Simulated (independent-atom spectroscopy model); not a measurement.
Model calculation of the specular X-ray reflectivity by Parratt recursion with Névot-Croce roughness and Henke factors; no beam divergence or background; θ is the grazing angle of incidence, not 2θ. Photon energy 10000 eV (λ = 1.2398 Å).

Question: A film of WO₃ lies on SiC (density 3.21 g/cm³, roughness 0.22 nm). What thickness, density and surface roughness give this curve?

(θ (°), log₁₀ R): (0.100, -0.02), (0.150, -0.03), (0.200, -0.06), (0.250, -0.35), (0.300, -0.73), (0.350, -1.25), (0.400, -1.97), (0.450, -2.59), (0.500, -2.46), (0.550, -2.38), (0.600, -2.50), (0.650, -2.79), (0.700, -3.28), (0.750, -4.03), (0.800, -3.97), (0.850, -3.62), (0.900, -3.55), (0.950, -3.66), (1.000, -3.95), (1.050, -4.53), (1.100, -6.39), (1.150, -5.02), (1.200, -4.57), (1.250, -4.47), (1.300, -4.56), (1.350, -4.83), (1.400, -5.31), (1.450, -5.82), (1.500, -5.55), (1.550, -5.29), (1.600, -5.22), (1.650, -5.29), (1.700, -5.47), (1.750, -5.71), (1.800, -5.87), (1.850, -5.86), (1.900, -5.80), (1.950, -5.79), (2.000, -5.85), (2.050, -5.95), (2.100, -6.06), (2.150, -6.14), (2.200, -6.18), (2.250, -6.20), (2.300, -6.23), (2.350, -6.29), (2.400, -6.35), (2.450, -6.42), (2.500, -6.48), (2.550, -6.52)

Answer: The curve was made with thickness 9.94 nm, density 6.5 g/cm³ and roughness 0.77 nm. In a fit the fringe spacing fixes the thickness, the fringe contrast, and the critical angle where the film's is the higher one, the density, and the decay at high angle the roughness. Three successive clear minima on this grid, from 1.1° to 1.8°, give λ/(2Δsin θ) ≈ 10 nm without a refraction correction.
